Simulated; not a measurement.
The computed numbers are results of LDA, scalar-relativistic (no spin polarisation) in a plane-wave PAW code at 420 eV, Γ-centred 8×8×8 mesh, 0.05 eV Gaussian smearing. The datasets are the program's generated set soft_2.

The calculation on XRu, where X is one element, gave:

- Space group: Cmcm (No. 63)
- Conventional cell: a = 3.805 Å, b = 11.421 Å, c = 3.887 Å, α = 90.00°, β = 90.00°, γ = 90.00°
- Volume: 21.12 Å³/atom
- Band gap: zero (metallic)
- Density of states at the Fermi level: 0.59 states/(eV·atom)
- f electrons (orthogonalised atomic orbitals): X 0.73
- Formation energy from the elements (0 K, uncorrected): -0.49 eV/atom

Sites: X on 4c, Ru on 4c.

Q: Which element is X?
A. Ac
B. Th
C. Ra
D. Pa

A: B. X is Th, so the compound is ThRu.

The cell came from substitution into a structure type; no database entry of this phase was matched, which doesn't show that none exists.

No spin–orbit coupling, a notable omission for heavy elements.

The LDA single point behind this (4 atoms in its input) took 29 s (wall time) on 4 threads (processor not recorded). The program was a development build.
